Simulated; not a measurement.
**CdSnAs2: how the k-point mesh moves the results**

Theory: DFT PBE, scalar-relativistic, plane waves, PAW.

```
Cd Sn As
1.0
     2.02375    1.16841    6.64748
    -2.02375    1.16841    6.64748
     0.00000   -2.33682    6.64748
Cd Sn As
1 1 2
Cartesian
  0.0000 0.0000 9.9712
  0.0000 0.0000 0.0000
  0.0000 0.0000 4.9964
  0.0000 0.0000 14.9460
```

```json
{
 "plane-wave cutoff": "420 eV",
 "occupation rule": "Gaussian smearing, 0.1 eV",
 "spin treatment": "unpolarised"
}
```

The atoms stay fixed while the k-point mesh is varied. ΔE is the energy extrapolated to zero smearing, less that of the reference run (15×15×15). The cell isn't necessarily relaxed at this level. The meshes are Γ-centred. Pressure is positive in compression.

(1) Tried: 3×3×3, 6×6×6, 9×9×9, 12×12×12, 15×15×15. From which k-point mesh on does the energy per atom stay within 100, 10 and 1 meV of the reference?

## Answers

(1) 6×6×6 for 100 meV, 6×6×6 for 10 meV, 12×12×12 for 1 meV. The reference itself isn't shown to be converged. 

| mesh | ΔE (meV/atom) | P (GPa) | largest change of a force component (eV/Å) | irreducible points |
| --- | --- | --- | --- | --- |
| 3×3×3 | 137 | 1.36 | 0.067 | 6 |
| 6×6×6 | -4.75 | -0.13 | 0.070 | 32 |
| 9×9×9 | -2.93 | -0.29 | 0.024 | 85 |
| 12×12×12 | -0.28 | -0.25 | 0.009 | 189 |
| 15×15×15 | 0.00 | -0.23 | 0.000 | 344 |

Time and hardware: 5 timed runs behind this (PBE single point; inputs of 4 atoms) needed 1.1 to 30 s of wall time each (median 7.7 s), on 2 threads (processor not recorded). The program was a development build.
